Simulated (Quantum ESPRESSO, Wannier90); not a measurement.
# MoSe2 monolayer: Wannier90 run

```
CELL_PARAMETERS angstrom
      3.32604     0.00000     0.00000
     -1.66302     2.88044     0.00000
      0.00000     0.00000    17.30606
ATOMIC_POSITIONS crystal
  Mo 0.00000 0.00000 0.00000
  Se 0.66667 0.33333 0.90448
  Se 0.66667 0.33333 0.09552
```

Structure: Materials Project mp-1018807, symmetrised, not relaxed again. Method: PBEsol plane waves in Quantum ESPRESSO 7.5 (PseudoDojo norm-conserving files, 69 Ry, spinors with spin-orbit coupling), Bloch states on a 6×6×1 mesh through Γ, Wannier90 4.0.1. Density: 12×12×1 mesh, cold smearing 0.01 Ry. The layer is cut from the bulk entry, unrelaxed, and repeats every 17.3 Å along c.

The model has 22 functions (hydrogen-like Mo: d; Se: p), is frozen up to 4.2 eV relative to the valence-band maximum and follows pw.x to 8.1 meV rms, 59 meV at worst, for states up to 2.3 eV relative to the valence-band maximum; higher states were not compared on the path.

### Question
How large is the Berry curvature Ω_z (Ω = ∇×A, A = i⟨u|∇u⟩), summed over the model's filled bands (both spins), along the path Γ–M–K–Γ?

### Answer
It peaks at -19 Å² at K, and has the opposite sign at −k.

| k1 | k2 | Ω_z (Å²) |
|---|---|---|
| 0.000 | 0.000 | 0.00 |
| 0.038 | 0.000 | 0.10 |
| 0.096 | 0.000 | 0.13 |
| 0.135 | 0.000 | 0.11 |
| 0.192 | 0.000 | 0.16 |
| 0.231 | 0.000 | 0.15 |
| 0.288 | 0.000 | 0.06 |
| 0.327 | 0.000 | 0.02 |
| 0.385 | 0.000 | 0.04 |
| 0.423 | 0.000 | 0.07 |
| 0.462 | 0.000 | 0.06 |
| 0.489 | 0.022 | -0.79 |
| 0.467 | 0.067 | -2.36 |
| 0.433 | 0.133 | -4.40 |
| 0.411 | 0.178 | -5.81 |
| 0.378 | 0.244 | -10.12 |
| 0.356 | 0.289 | -15.53 |
| 0.322 | 0.322 | -18.01 |
| 0.300 | 0.300 | -10.98 |
| 0.267 | 0.267 | -3.48 |
| 0.244 | 0.244 | -2.00 |
| 0.222 | 0.222 | -2.13 |
| 0.189 | 0.189 | -3.57 |
| 0.167 | 0.167 | -4.24 |
| 0.133 | 0.133 | -4.65 |
| 0.111 | 0.111 | -4.25 |
| 0.078 | 0.078 | -2.07 |
| 0.056 | 0.056 | -0.69 |
| 0.022 | 0.022 | 0.03 |
| 0.000 | 0.000 | 0.00 |
